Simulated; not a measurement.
Given:

SbPt:
```cif
data_PtSb
_chemical_formula_sum 'Pt1 Sb1'
_space_group_name_H-M_alt 'Pm-3m'
_space_group_IT_number 221
_space_group_name_Hall '-P 4 2 3'
_cell_length_a 3.37352
_cell_length_b 3.37352
_cell_length_c 3.37352
_cell_angle_alpha 90.000
_cell_angle_beta 90.000
_cell_angle_gamma 90.000
loop_
_atom_site_label
_atom_site_type_symbol
_atom_site_symmetry_multiplicity
_atom_site_Wyckoff_symbol
_atom_site_fract_x
_atom_site_fract_y
_atom_site_fract_z
_atom_site_occupancy
Pt1 Pt 1 a 0.00000 0.00000 0.00000 1
Sb1 Sb 1 b 0.50000 0.50000 0.50000 1
```

This is the PBEsol-relaxed structure.

Q: All from the unnamed program at the PBEsol level (PAW), unless another level is named. Predict the electronic character.

A: metallic (no gap).

Q: What about the formation energy from the elements (no fitted shifts)?

A: -0.075 eV/atom.

Q: And the density of states at the Fermi level?

A: 0.48 states/eV per atom (mean over ±0.08 eV).

Q: Give the gap with spin–orbit coupling.

A: none (metallic).

A made-up cell: these elements were put on the sites of a structure type; neither database checked (COD, Materials Project) lists it. COD files the formula under space group No. 194. Whether it is the stable phase at ambient conditions was not checked. The PBEsol relaxation kept the symmetry of its start. At this level the phase is mechanically unstable. No spin polarisation was allowed. The references are the lowest solids computed at this level, not always the standard phases. Scalar-relativistic: spin–orbit coupling is off unless named, which matters more the heavier the elements.

Potentials: the earlier of the program's two PAW sets. The files were generated under PBE; for other functionals the program regenerates the frozen cores, and for LDA and PBEsol the local potential too.
